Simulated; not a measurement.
## Vacancy hop by nudged elastic band: YSi$_{2}$Pt$_{2}$

Run with:

```bash
dft run input.yaml --threads 4 --pin off --max-ram 8192MiB --backend cpu --events-out ev --progress --plain --runs-dir out
```

Input:

```yaml
crystal:
  lattice:
    - [0.0, 8.305022, 4.2e-07]
    - [8.305022, 0.0, 4.2e-07]
    - [2.07625575, 2.07625575, -4.89719979]
  atoms:
    - { symbol: "Y", position: [0.00127864, 0.00160752, 0.00042929] }
    - { symbol: Si, position: [0.18874114, 0.18560624, 0.24458073] }
    - { symbol: Si, position: [0.31643975, 0.31437274, 0.74743318] }
    - { symbol: Pt, position: [0.37141274, 0.12290263, 0.49711841] }
    - { symbol: Pt, position: [0.12357051, 0.37396208, 0.49971646] }
    - { symbol: "Y", position: [0.00059753, 0.49949573, -0.00505839] }
    - { symbol: Si, position: [0.18820767, 0.68606961, 0.24598946] }
    - { symbol: Si, position: [0.31100886, 0.81207986, 0.75471801] }
    - { symbol: Pt, position: [0.37884046, 0.62668359, 0.49949194] }
    - { symbol: Pt, position: [0.12289434, 0.87393214, 0.49948064] }
    - { symbol: "Y", position: [0.497208, -0.00293162, 0.00757147] }
    - { symbol: Si, position: [0.68566829, 0.1835668, 0.25572367] }
    - { symbol: Pt, position: [0.87987522, 0.12579782, 0.49379638] }
    - { symbol: Pt, position: [0.62482569, 0.37424014, 0.5009887] }
    - { symbol: "Y", position: [0.50394249, 0.50239438, -0.00099469] }
    - { symbol: Si, position: [0.68522481, 0.68795305, 0.25314046] }
    - { symbol: Si, position: [0.80983902, 0.81025291, 0.75433257] }
    - { symbol: Pt, position: [0.87799112, 0.62607913, 0.49699855] }
    - { symbol: Pt, position: [0.62588367, 0.87830943, 0.49983726] }
kpoints:
  mp_grid: { grid: [2, 2, 3] }
magnetization:
  spin_polarized: false
scf:
  occupations: { method: cold, width: 0.15 }
hamiltonian:
  pseudopotentials: { kind: paw }
  xc: pbe
basis:
  ecutwfc: 420
neb:
  images: 5
  relax_end_points: true
  climbing: true
  f_tol: 0.05
  max_iterations: 40
  order_check: false
  final_atoms:
    - { symbol: "Y", position: [0.00127864, 0.00160752, 0.00042929] }
    - { symbol: Si, position: [0.18874114, 0.18560624, 0.24458073] }
    - { symbol: Si, position: [0.31643975, 0.31437274, 0.74743318] }
    - { symbol: Pt, position: [0.37141274, 0.12290263, 0.49711841] }
    - { symbol: Pt, position: [0.12357051, 0.37396208, 0.49971646] }
    - { symbol: "Y", position: [0.00059753, 0.49949573, -0.00505839] }
    - { symbol: Si, position: [0.18820767, 0.68606961, 0.24598946] }
    - { symbol: Si, position: [0.31100886, 0.81207986, 0.75471801] }
    - { symbol: Pt, position: [0.37884046, 0.62668359, 0.49949194] }
    - { symbol: Pt, position: [0.12289434, 0.87393214, 0.49948064] }
    - { symbol: "Y", position: [0.497208, -0.00293162, 0.00757147] }
    - { symbol: Si, position: [0.81483276, 0.31146428, -0.25245247] }
    - { symbol: Pt, position: [0.87987522, 0.12579782, 0.49379638] }
    - { symbol: Pt, position: [0.62482569, 0.37424014, 0.5009887] }
    - { symbol: "Y", position: [0.50394249, 0.50239438, -0.00099469] }
    - { symbol: Si, position: [0.68522481, 0.68795305, 0.25314046] }
    - { symbol: Si, position: [0.80983902, 0.81025291, 0.75433257] }
    - { symbol: Pt, position: [0.87799112, 0.62607913, 0.49699855] }
    - { symbol: Pt, position: [0.62588367, 0.87830943, 0.49983726] }
```

Origin of the cell: a database entry, scaled a little.

The cell is 2×2×1 cells of YSi2Pt2 with one Si taken out; atom 12 (Si) hops into the empty site, 2.49 Å away before the end points are relaxed. All atoms were shaken by about 0.02 Å first.

Output (shortened):

```
Warning: neb: disabling space-group detection — the band's intermediate images generally break the endpoint symmetry, so no spatial operation reduces the k-mesh or symmetrises the density, ex […]
Pseudopotentials: kind: paw
Pseudopotential: Y, paw, valence charge 11, recommended cutoff 420 eV (normal), Y.paw
Pseudopotential: Si, paw, valence charge 4, recommended cutoff 420 eV (normal), Si.paw
Pseudopotential: Pt, paw, valence charge 18, recommended cutoff 420 eV (normal), Pt.paw
Functional definition: PBE
  exchange = pbe_x(kappa = kappa, mu = beta*pi^2/3)
  correlation = pbe_c(beta = beta)
parallel-image band execution: 4 concurrent image workers
NEB image 0
Crystal: 19 atoms, lattice volume = 337.776 Å³
Basis set: ecut = 420 eV, 6603 PW (Γ), exchange–correlation on 120×120×80 points (8 copies of the dense FFT grid, shifted against one another)
[… 9 lines left out …]
Initial density: superposition of atomic densities (neutral atoms: chi_scale 0, normalization atom), corrected by the library's trained network
Functional: x = pbe(κ = 0.804, μ = 0.219515), c = pbe(β = 0.066725)
SCF iter   1: F=—  HF=-120047.587018 eV  Δρ=3.64e-3  dr2=5.14e-2
SCF iter   2: F=—  HF=-120047.586065 eV  S|Δr|=    0.00e0  Δρ=2.03e-3  dr2=1.56e-2
SCF iter   3: F=—  HF=-120047.584957 eV  S|Δr|=    0.00e0  Δρ=7.94e-4  dr2=4.31e-3
[… 4 lines left out …]
SCF iter   8: F=—  HF=-120047.585080 eV  S|Δr|=    0.00e0  Δρ=1.21e-5  dr2=9.55e-7
SCF iter   9: F=—  HF=-120047.585079 eV  S|Δr|=    0.00e0  Δρ=4.07e-6  dr2=1.02e-7
SCF iter  10: F=-120047.585079 eV  HF=-120047.585079 eV  S|Δr|=    0.00e0  Δρ=9.99e-7  dr2=9.07e-9
NEB iter   1: max|band force component| = 4.287e-1 eV/Å  barrier→ = 0.8078 eV  barrier← = 0.8078 eV  CI = image 3  Δτ_max = 0.0845 Å  (58 SCF iters)
NEB iter   2: max|band force component| = 2.115e-1 eV/Å  barrier→ = 0.7708 eV  barrier← = 0.7708 eV  CI = image 3  Δτ_max = 0.0379 Å  (40 SCF iters)
NEB iter   3: max|band force component| = 4.851e-2 eV/Å  barrier→ = 0.7526 eV  barrier← = 0.7526 eV  CI = image 3  Δτ_max = 0.0000 Å  (30 SCF iters)
--- NEB band (7 images, 3 band iterations, 128 SCF iterations, 77 more in tests of the images' electronic states and relaxations of end points) ---
  forward barrier  = 0.752575 eV
  backward barrier = 0.752560 eV
  lagrangian_above_aufbau_ev (what the smearing adds, to first order; not taken off the barriers): saddle image +0.005790 eV, end points -0.017333 and -0.017320 eV
  climbing image's point = of an order that was not read
  energies are F+E_penalty+E_count in eV, relative to image 0
  image     s (Å)  Δ vs image 0  max|band force component| (eV/Å)
      0    0.0000      0.000000                                 —
      1    0.3532      0.161668                          2.808e-2
      2    0.7065      0.560898                          4.830e-2
  *   3    1.0600      0.752575                          4.337e-2
      4    1.4132      0.561085                          4.851e-2
      5    1.7664      0.162046                          2.838e-2
      6    2.1193      0.000014                                 —
```

The converged band:

```
image  path over all atoms (Å)  ΔF (eV)  Si x     y  z (Å)
    0                     0.00    0.000  2.12  6.27  -1.05
    1                     0.35    0.162  2.08  6.24  -0.72
    2                     0.71    0.561  2.07  6.23  -0.36
    3                     1.06    0.753  2.07  6.23   0.00
    4                     1.41    0.561  2.07  6.23   0.36
    5                     1.77    0.162  2.06  6.22   0.73
    6                     2.12    0.000  2.03  6.19   1.05
```

Highest image (3), forces in eV/Å:

```xyz
19
Lattice="0.000 8.305 0.000 8.305 0.000 0.000 2.076 2.076 -4.897" Properties=species:S:1:pos:R:3:forces:R:3 pbc="T T T" image=3
Y    -0.015    0.015    0.002   -0.003    0.004    0.000
Si    2.094    2.059   -1.181   -0.002    0.008   -0.037
Si    4.130    4.175   -3.712    0.002   -0.008    0.037
Pt    2.072    4.216   -2.385    0.000    0.022    0.009
Pt    4.151    2.018   -2.507    0.000   -0.022   -0.008
Y     4.174    0.027   -0.010   -0.002   -0.002   -0.007
Si    6.226    2.078   -1.157    0.019    0.019   -0.043
Si    8.303    4.155   -3.735   -0.020   -0.019    0.043
Pt    6.205    4.176   -2.446   -0.026    0.026   -0.001
Pt    8.324    2.057   -2.447    0.026   -0.026    0.000
Y    -0.027    4.130    0.014    0.002    0.002    0.008
Si    2.074    6.231    0.002    0.000    0.000    0.000
Pt    2.129    8.253   -2.446    0.009   -0.009    0.000
Pt    4.095    6.287   -2.447   -0.009    0.009    0.000
Y     4.162    4.143    0.002    0.004   -0.003    0.000
Si    6.206    6.252   -1.181    0.008   -0.002   -0.036
Si    8.322    8.287   -3.712   -0.008    0.002    0.036
Pt    6.165    8.309   -2.506   -0.022    0.001   -0.009
Pt    8.363    6.230   -2.386    0.022    0.000    0.009
```

Barrier of this path: 0.75 eV forwards, 0.75 eV backwards, after 3 band iterations.

Caveats: no moments, though an odd count or open d shells may carry them; no spin-orbit coupling, though heavy elements are present; the k mesh is coarse if the cell is a metal; a small cell with a neutral vacancy and no spin, whose shape can make like sites unlike; the cell is held at a rescaled volume, and strain moves barriers; the hop was drawn among near neighbours and need not be the easiest path; few images and a loose tolerance, and neither the top nor the ends were tested for their order.

Time: 9.1 min on 4 threads of Arm Neoverse N1, on a shared host, peak memory 2.6 GiB, from the program's own first density.
